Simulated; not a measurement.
Input:

Input:
```yaml
crystal:
  lattice:
    - [2.5439128827, 0.0, 0.0]
    - [-1.2719564413, 2.2030931814, 0.0]
    - [0.0, 0.0, 4.2077494535]
  atoms:
    - { symbol: B, position: [0.6666666667, 0.3333333333, 0.9999179118] }
    - { symbol: B, position: [0.3333333333, 0.6666666667, 0.4999179118] }
    - { symbol: N, position: [0.6666666667, 0.3333333333, 0.6252820882] }
    - { symbol: N, position: [0.3333333333, 0.6666666667, 0.1252820882] }
kpoints:
  mp_grid: { grid: [12, 12, 7] }
hamiltonian:
  xc: r2scan
  pseudopotentials: { kind: paw }
scf:
  occupations: { method: gaussian, width: 0.01 }
relax:
  f_tol: 0.002
  max_steps: 60
  cell: { stress_tol: 0.03 }
output: { eigenvalues: true }
```

Output (shortened):

```
Pseudopotential: B, paw, valence charge 3
Pseudopotential: N, paw, valence charge 5
Functional definition: r2SCAN
Crystal: 4 atoms, lattice volume = 23.582 Å³
Basis set: ecut = 500 eV, 591 PW (Γ), exchange–correlation on 80×80×128 points (64 copies of the dense FFT grid, shifted against one another)
Bands: 12, of which v1, the nominal top of the filled ones, is band 8 counted from 1 (7 counted from 0)
Symmetry: 12 space group operations
Space group: P63mc (ITA 186), of the structure as read, at distance tolerance 2.9e-5 Å
k-points: 76 of 1008 (time reversal used)
SCF iter   1: F=—  HF=-1087.747372 eV  |F-HF|=—  |Δ(HF+E_count)|=         —  Δρ=1.03e-2  dr2=1.64e-2  dr2_τ=6.48e-1  ethr=1.77e-3  ⟨swp⟩=5.7  Hψ=5553  notcnv=0
preconditioner: auto → none
SCF iter   2: F=—  HF=-1087.935762 eV  |F-HF|=—  |Δ(HF+E_count)|=   1.88e-1  Δρ=6.42e-3  dr2=3.88e-3  dr2_τ=2.48e-4  ethr=1.02e-4  ⟨swp⟩=3.0  Hψ=2684  notcnv=0
SCF iter   3: F=—  HF=-1087.936166 eV  |F-HF|=—  |Δ(HF+E_count)|=   4.04e-4  Δρ=4.40e-4  dr2=2.08e-5  dr2_τ=3.87e-5  ethr=2.42e-5  ⟨swp⟩=3.0  Hψ=1809  notcnv=0
SCF iter   4: F=—  HF=-1087.936184 eV  |F-HF|=—  |Δ(HF+E_count)|=   1.79e-5  Δρ=9.82e-5  dr2=7.78e-7  dr2_τ=1.03e-7  ethr=1.30e-7  ⟨swp⟩=2.8  Hψ=1574  notcnv=0
SCF iter   5: F=—  HF=-1087.936184 eV  |F-HF|=—  |Δ(HF+E_count)|=   5.81e-7  Δρ=2.56e-5  dr2=1.23e-7  dr2_τ=8.43e-9  ethr=4.86e-9  ⟨swp⟩=2.2  Hψ=1446  notcnv=0
SCF iter   6: F=-1087.936184 eV  HF=-1087.936184 eV  |F-HF|=4.14e-9  |Δ(HF+E_count)|=   1.13e-8  Δρ=9.49e-6  dr2=1.28e-8  dr2_τ=9.27e-10  ethr=6.25e-10  ⟨swp⟩=4.0  Hψ=3019  notcnv=0
SCF 1 converged in 6 iterations: F = -1087.936184 eV  dr2 = 1.28e-8
relax step   1: F+E_penalty+E_count = -1087.93618444 eV  Δ(F+E_penalty+E_count) = +0.000e0 eV  max|allowed force component| = 3.583e-3 eV/Å  Δτ_max = 0.0000 Å  P = +0.019 GPa  Ω = 23.582 Å³  (6 SCF iters, dr2 threshold 1.00e-7 eV, accepted)
Crystal: 4 atoms, lattice volume = 23.583 Å³
iter 1 solved again at ethr=3.09e-10 eV; its pass at ethr=3.10e-3 eV (dr2=4.94e-8 eV) is discarded
SCF iter   1: F=—  HF=-1087.936184 eV  |F-HF|=—  |Δ(HF+E_count)|=         —  Δρ=1.65e-5  dr2=4.41e-8  dr2_τ=7.08e-8  ethr=3.09e-10  ⟨swp⟩=2.0  Hψ=6502  notcnv=0
preconditioner: auto → none
SCF iter   2: F=—  HF=-1087.936185 eV  |F-HF|=—  |Δ(HF+E_count)|=   1.44e-8  Δρ=7.20e-6  dr2=4.41e-9  dr2_τ=1.05e-9  ethr=2.75e-10  ⟨swp⟩=2.2  Hψ=1429  notcnv=0
SCF iter   3: F=-1087.936185 eV  HF=-1087.936185 eV  |F-HF|=1.55e-10  |Δ(HF+E_count)|=  7.98e-10  Δρ=2.72e-6  dr2=6.66e-10  dr2_τ=1.23e-10  ethr=5.02e-12  ⟨swp⟩=4.1  Hψ=3049  notcnv=0
SCF 2 converged in 3 iterations: F = -1087.936185 eV  dr2 = 6.66e-10
relax step   2: F+E_penalty+E_count = -1087.93618451 eV  Δ(F+E_penalty+E_count) = -6.972e-8 eV  max|allowed force component| = 1.963e-3 eV/Å  Δτ_max = 0.0000 Å  P = +0.008 GPa  Ω = 23.583 Å³  energy of the carried Pulay correction = -2.776e-7 eV  (3 SCF …
Crystal: 4 atoms, lattice volume = 23.583 Å³
iter 1 solved again at ethr=3.13e-8 eV; its pass at ethr=3.10e-3 eV (dr2=5.01e-6 eV) is discarded
SCF iter   1: F=—  HF=-1087.936184 eV  |F-HF|=—  |Δ(HF+E_count)|=         —  Δρ=2.68e-6  dr2=6.86e-10  dr2_τ=1.47e-10  ethr=3.13e-8  ⟨swp⟩=3.1  Hψ=8164  notcnv=0
preconditioner: auto → none
SCF iter   2: F=—  HF=-1087.936185 eV  |F-HF|=—  |Δ(HF+E_count)|=   1.21e-6  Δρ=1.49e-6  dr2=1.56e-10  dr2_τ=2.42e-11  ethr=4.29e-12  ⟨swp⟩=3.2  Hψ=1824  notcnv=0
SCF iter   3: F=—  HF=-1087.936185 eV  |F-HF|=—  |Δ(HF+E_count)|=  7.87e-11  Δρ=4.67e-7  dr2=3.64e-11  dr2_τ=9.05e-12  ethr=1.00e-12  ⟨swp⟩=2.4  Hψ=1514  notcnv=0
SCF iter   4: F=-1087.936185 eV  HF=-1087.936185 eV  |F-HF|=2.27e-13  |Δ(HF+E_count)|=  3.64e-12  Δρ=5.22e-8  dr2=3.44e-13  dr2_τ=1.40e-13  ethr=1.00e-12  ⟨swp⟩=5.1  Hψ=3663  notcnv=0
SCF 3 converged in 4 iterations: F = -1087.936185 eV  dr2 = 3.44e-13
relax step   3: F+E_penalty+E_count = -1087.93618505 eV  Δ(F+E_penalty+E_count) = -5.344e-7 eV  max|allowed force component| = 1.969e-3 eV/Å  Δτ_max = 0.0000 Å  P = +0.008 GPa  Ω = 23.583 Å³  stress off target by 2.35e-2 GPa  SCF on the basis re-selected at …
basis re-selected at this cell: Δ(F+E_penalty+E_count) = -5.344e-7 eV, ΔP = +0.000 GPa vs the last step
the relaxation is at rest under the 12 symmetry operations that the run kept from its start: a minimum is not shown …
SCF converged after 4 iterations
Stability not checked: this state was not tested for a lower state beside it, because too few of the mixer's solves of this state at the end of the SCF gave a …
Free energy (F): -1087.936185 eV
Harris-Foulkes:  -1087.936185 eV  (|F-HF|=2.27e-13)
Internal energy: -1087.936185 eV  (E = F + TS)
E sigma→0 (E₀):  -1087.936185 eV
Fermi energy:    14.075024 eV
--- Per-component energies (eV) ---
  E_band       = 44.229445
  E_kinetic    = 372.204170
  E_local      = -351.985132  (includes V_loc(G=0)·N_el)
  E_nonlocal   = 111.777358
  E_hartree    = 100.086645
  E_xc         = -184.708701
  E_vxc        = -255.649707  (∫ρ·V_xc dr)
  E_paw        = -418.942150  (= ΣΔE_a)
  E_vpaw       = -46.291144  (= ΣTr[D̂ρ^β])
  E_aug_tail   = 0.000040  (compensation charges beyond the density's cutoff)
  E_vtau       = 14.000561  (kinetic-family band-sum trace: ∫τ·v_τ [+ j·A + Jᵃ·Aᵃ] dr)
  E_ewald      = -716.272402
  E_core_change = -0.096013  (= ΣΔE_core)
  E_smearing   =  0.000000  (= −TS)
  E_closure    =  0.000000  (closes the sum)
  Σ components = -1087.936185   (vs F -1087.936185, Δ=0.00e0)
  [band-id]    e_kinetic+e_local+e_nonlocal+2·e_hartree+e_vxc+e_vpaw+e_augmentation_tail+e_vtau = 44.229436   (vs E_band 44.229445, Δ=-8.95e-6)
--- Forces (eV/Å), atoms counted from 1 ---
  atom   1  B      0.00000000     0.00000000    -0.00197206
  atom   2  B      0.00000000     0.00000000    -0.00197206
  atom   3  N      0.00000000     0.00000000     0.00196530
  atom   4  N      0.00000000     0.00000000     0.00196530
  max |Σ_I F_I| component: 1.35e-5 eV/Å
--- Stress (GPa, compression-positive) ---
        0.023478       0.000000       0.000000
        0.000000       0.023478       0.000000
        0.000000       0.000000      -0.022607
  P = ⅓ Tr σ = 0.0081 GPa (0.081 kbar)
--- Band table (eV; the first three rows and the last of 76) ---
  k-point 0: bands = ["-10.2905", "-6.0534", "-0.1246", "8.9918", "8.9918", "10.9291", "11.1981", "11.1981", "20.3152", "20.3152", "20.5332", "21.4043"]
  k-point 1: bands = ["-10.1638", "-6.4798", "0.5289", "9.0822", "9.0822", "10.2246", "11.0627", "11.0627", "20.4660", "20.4660", "20.8564", "21.4083"]
  k-point 2: bands = ["-9.7870", "-7.3915", "2.1099", "8.5017", "9.3433", "9.3433", "10.7029", "10.7029", "20.8949", "20.8949", "21.3037", "21.4217"]
  k-point 75: bands = ["-4.7317", "-4.7317", "2.0247", "2.0247", "2.8304", "3.6411", "7.9473", "7.9473", "21.0689", "21.3947", "21.3947", "23.2299"]
--- Relaxed structure (2 steps of the walk, 2 accepted, 1 SCFs on fresh bases) ---
  F+E_penalty+E_count = -1087.93618505 eV   max|allowed force component| = 1.969e-3 eV/Å   (the final SCF, on the basis selected at the relaxed cell)
  cell:  # Å, volume = 23.5829 Å³
    - [2.543914782614907, -2.886752214221912e-11, 0.0]
    - [-1.2719573912824533, 2.2030948268217108, 0.0]
    - [0.0, 0.0, 4.207856889152679]
  atoms:
    - { symbol: B, position: [0.6666666666666665, 0.3333333333333333, 0.9999098871124259] }
    - { symbol: B, position: [0.33333333333333326, 0.6666666666666666, 0.4999098871124261] }
    - { symbol: N, position: [0.6666666666666665, 0.3333333333333333, 0.6252901128875736] }
    - { symbol: N, position: [0.33333333333333326, 0.6666666666666666, 0.12529011288757372] }
```

Cost: about 9 core-seconds (a rough figure) on shared cores.

Space group P6_3mc (wurtzite). The cell was relaxed with r²SCAN under the symmetry of its start.

Potentials: the later of the program's two PAW sets.

The program is a plane-wave DFT code.
